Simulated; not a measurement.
A starting guess for Zn2GeO4:

```
CELL_PARAMETERS angstrom
      0.00000     4.00797     4.00797
      4.00797     0.00000     4.00797
      4.00797     4.00797     0.00000
ATOMIC_POSITIONS crystal
  Zn 0.62500 0.62500 0.62500
  Zn 0.12500 0.62500 0.62500
  Zn 0.62500 0.12500 0.62500
  Zn 0.62500 0.62500 0.12500
  Ge 0.25000 0.25000 0.25000
  Ge 0.00000 0.00000 0.00000
  O  0.86260 0.86260 0.86260
  O  0.41220 0.86260 0.86260
  O  0.86260 0.41220 0.86260
  O  0.86260 0.86260 0.41220
  O  0.38740 0.38740 0.38740
  O  0.83780 0.38740 0.38740
  O  0.38740 0.83780 0.38740
  O  0.38740 0.38740 0.83780
```

Task: What pressure and largest force component does plane-wave PAW r²SCAN find here?

Result: 34.2 GPa and 3.45 eV/Å.

Task: Cell and atoms are relaxed under the start's symmetry. What changes?

Result: The volume grows by 12.2 % and the energy changes by -423 meV/atom; space group Fd-3m. Structure at the end of this first relaxation, on a coarse k-mesh:
```
CELL_PARAMETERS angstrom
      0.00000     4.16457     4.16457
      4.16457     0.00000     4.16457
      4.16457     4.16457     0.00000
ATOMIC_POSITIONS crystal
  Zn 0.62500 0.62500 0.62500
  Zn 0.12500 0.62500 0.62500
  Zn 0.62500 0.12500 0.62500
  Zn 0.62500 0.62500 0.12500
  Ge 0.25000 0.25000 0.25000
  Ge 0.00000 0.00000 0.00000
  O  0.87645 0.87645 0.87645
  O  0.37065 0.87645 0.87645
  O  0.87645 0.37065 0.87645
  O  0.87645 0.87645 0.37065
  O  0.37355 0.37355 0.37355
  O  0.87935 0.37355 0.37355
  O  0.37355 0.87935 0.37355
  O  0.37355 0.37355 0.87935
```

The cell is a constructed one: a structure type filled with these elements; neither database checked (COD, Materials Project) lists it. COD files the formula under space group No. 95, 148. Its standing as an ambient phase is unchecked. The cell was relaxed with r²SCAN under the symmetry of its start; whether a distortion lowers the energy is not shown.

Potentials: the earlier of the program's two PAW sets. The files were generated under PBE; for other functionals the program regenerates the frozen cores, and for LDA and PBEsol the local potential too.
